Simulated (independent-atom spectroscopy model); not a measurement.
Calculated: angle-resolved photoelectron peak ratio of a uniform film on a substrate, with effective attenuation lengths from TPP-2M inelastic mean free paths (nominal band gaps) corrected for elastic scattering by the single-scattering albedo, Dirac-Hartree-Slater cross sections, magic-angle geometry in the dipole approximation. Angles are from the surface normal. Film NbN (8.04 g/cm³) on MgO (3.58 g/cm³), photon energy 1486.7 eV, peaks Nb 3p3/2 (film) and Mg 1s (substrate).

Attenuation lengths: 1.48 nm for the film peak in the film, 0.402 nm for the substrate peak in the film and 0.545 nm in the substrate.

Q: The model is R = R∞·[1 − exp(−d/(L_f cos θ))]/exp(−d/(L_s cos θ)), with L_f and L_s the lengths of the film and substrate peaks in the film, and R∞ = 1.120 the ratio of the two bulk signals. How thick is the film?

```csv
emission angle (°),film/substrate ratio
0,1.11
10,1.15
20,1.27
30,1.52
40,2.02
45,2.47
50,3.17
55,4.35
```

A: d = 0.50 nm. At normal emission 1 − exp(−d/L_f) = 0.286 and exp(−d/L_s) = 0.288, which gives R ≈ 1.11.
